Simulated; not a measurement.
Starting cell, ZrSiS (space group P4/nmm):

```
CELL_PARAMETERS angstrom
      3.49842     0.00000     0.00000
      0.00000     3.49842     0.00000
      0.00000     0.00000     7.97355
ATOMIC_POSITIONS crystal
  Zr 0.00000 0.50000 0.72859
  Zr 0.50000 0.00000 0.27141
  Si 0.00000 0.00000 0.00000
  Si 0.50000 0.50000 0.00000
  S  0.50000 0.00000 0.62029
  S  0.00000 0.50000 0.37971
```

A phonon eigenvector at Γ is frozen into this cell: atom i moves by Q times the vector below, so Q is the largest atomic displacement, in Å. The cell is held. It is one choice among 2 degenerate patterns.

```
atom      x       y      z
----  -----  ------  -----
Zr1   0.000  -0.428  0.000
Zr2   0.000  -0.428  0.000
Si3   0.000   0.248  0.000
Si4   0.000   0.248  0.000
S5    0.000   1.000  0.000
S6    0.000   1.000  0.000
```

Calculation: LDA (plane waves to 420 eV, PAW, scalar-relativistic). k mesh 13×13×6 (Γ-centred), Fermi-Dirac smearing 0.05 eV. The energy includes the smearing's −TS. With partly filled bands, energies and forces of such displacements shift with the k mesh and the smearing. The PAW data are the program's earlier set. ZrSiS is run without spin polarisation. ZrSiS was relaxed with its symmetry unable to fall. The zero of ΔE is the undisplaced structure. The last digit holds for this mesh only.

```json
[
 {"Q (Å)": "-0.180", "ΔE (meV/cell)": "541.2"},
 {"Q (Å)": "-0.150", "ΔE (meV/cell)": "373.3"},
 {"Q (Å)": "-0.120", "ΔE (meV/cell)": "237.4"},
 {"Q (Å)": "-0.090", "ΔE (meV/cell)": "withheld"},
 {"Q (Å)": "-0.060", "ΔE (meV/cell)": "58.8"},
 {"Q (Å)": "-0.030", "ΔE (meV/cell)": "14.7"},
 {"Q (Å)": "0.000", "ΔE (meV/cell)": "0.0"},
 {"Q (Å)": "0.030", "ΔE (meV/cell)": "14.7"},
 {"Q (Å)": "0.060", "ΔE (meV/cell)": "58.8"},
 {"Q (Å)": "0.090", "ΔE (meV/cell)": "withheld"},
 {"Q (Å)": "0.120", "ΔE (meV/cell)": "237.4"},
 {"Q (Å)": "0.150", "ΔE (meV/cell)": "373.3"},
 {"Q (Å)": "0.180", "ΔE (meV/cell)": "541.2"}
]
```

### Question
Fit an even polynomial form (powers 2, 4) to the given rows and predict ΔE at Q = 0.090.

### Answer
Least squares on the 11 given rows: ΔE = (16320)·Q² + (11960)·Q⁴, in meV/cell with Q in Å; root-mean-square residual 0.08 meV/cell. At 0.090 the fit gives 133.0 meV/cell; the calculation gives 132.9 meV/cell, so the interpolation is off by 0.1 (+0.1 %). The quadratic term alone would give 132.2 meV/cell.

(For displaced atoms, the force is minus the slope of the energy, and its curvature is a force constant, which sets phonon frequencies.)
